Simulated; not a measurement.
The current through a thin insulator falls as exp(−2kd), with k the slowest decay constant of states in the gap.

α-quartz SiO2 serves as the reference. The Fermi level is put at mid-gap. Of the planes computed for each crystal, the one with the slowest decay is listed. Wanted: the thickness for 4 decades of attenuation, and how many decades a 1.0 nm film gains over the reference.

Levels of theory: plane, in the cell as filed, gap, decay constant k, slowest state: r²SCAN, complex band structure, on cells taken as filed or relaxed beforehand.

Whether these are the forms stable at ambient conditions was not checked: CaCH2O3Cl (C2/m, mS32); Na2CO3 (C2/m, mS24). No claim is made that these are known or stable phases: 6H-SiC. Cells under pressure at the level used (negative: too large): CaCH2O3Cl (C2/m, mS32) −3 GPa, Na2CO3 (C2/m, mS24) −4 GPa. Spin–orbit coupling is left out unless named.

```
crystal                   plane, in the cell as filed  gap on the mesh (eV)  k at mid-gap (1/Å)  planes computed  slowest state
------------------------  ---------------------------  --------------------  ------------------  ---------------  -------------
6H-SiC                                          (001)                  2.39               0.226                1           at Γ
α-quartz SiO2, reference                        (110)                  6.60               0.503                3           at Γ
CaCH2O3Cl (C2/m, mS32)                          (010)                  4.01               0.463                2          off Γ
Na2CO3 (C2/m, mS24)                             (110)                  3.99               0.458                1           at Γ
```

Working rules: decades per nm = 2k × 10 Å/ln 10 = 8.686 k; thickness = 4/(decades per nm); extra decades of a 1.0 nm film = 1.0 × (row − reference).

**Question.** Work out decades per nm, thickness and decades beyond the reference for Na2CO3 (C2/m, mS24).

**Answer.** 
decades per nm: 8.686 × 0.458 = 3.978; thickness: 4/3.978 = 1.01 nm; decades beyond the reference: 1.0 × (3.978 − 4.369) = −0.4.

**Question.** Which order results for decades per nm (highest first)?

**Answer.** The same steps for every row:

| crystal | decades per nm | thickness (nm) | decades beyond the reference |
|---|---|---|---|
| 6H-SiC | 1.963 | 2.04 | −2.4 |
| α-quartz SiO2, reference | 4.369 | 0.92 | 0.0 |
| CaCH2O3Cl (C2/m, mS32) | 4.022 | 0.99 | −0.3 |
| Na2CO3 (C2/m, mS24) | 3.978 | 1.01 | −0.4 |

In order of decades per nm, highest first: α-quartz SiO2 (4.369 ± 0.26) ≈ CaCH2O3Cl (C2/m, mS32) (4.022 ± 0.24) ≈ Na2CO3 (C2/m, mS24) (3.978 ± 0.24), 6H-SiC (1.963 ± 0.12). The ± follows from allowances picked for this note (decay constant k 6 %), carried to first order and added in quadrature; ≈ joins neighbours closer than their two ± added in quadrature. At the edge of that rule, so that a last digit could turn the call: α-quartz SiO2 and CaCH2O3Cl (C2/m, mS32). On this figure 0 of 3 candidates do clearly better than the reference.

The gaps are the functional's own, as a rule smaller than measured ones, and k shrinks with them; planes not computed could decay more slowly; interface matching and symmetry filtering by the electrodes are not included. Where several phases of a formula are at hand, those over 0.1 eV/atom above the lowest were not drawn (by r²SCAN where it compared them, else by the largest value; a layered or molecular lowest phase counts only with a dispersion term); other phases could lie lower still. Crystals of Pb, Bi, Tl or Hg, those whose gap spin–orbit coupling moves by over 0.3 eV, and those of Te, I or Sb with no such test at hand were not drawn. Rows were sampled with a lean to familiar crystals, related or not, whatever their agreement with measurement; tables with many equal figures were not kept. Limits of the draw: gap over 1 eV, no layered crystals, primitive or conventional cells alone; no unfamiliar magnets, and cubic perovskites only if shown or known to be stable. As a rule kept out of such tables: 4f compounds, open-shell compounds run without a Hubbard term, cells found unstable in the tests at hand, cells close to a higher symmetry, and runs set to a pressure or over 12 % in volume from the crystal's fullest run.
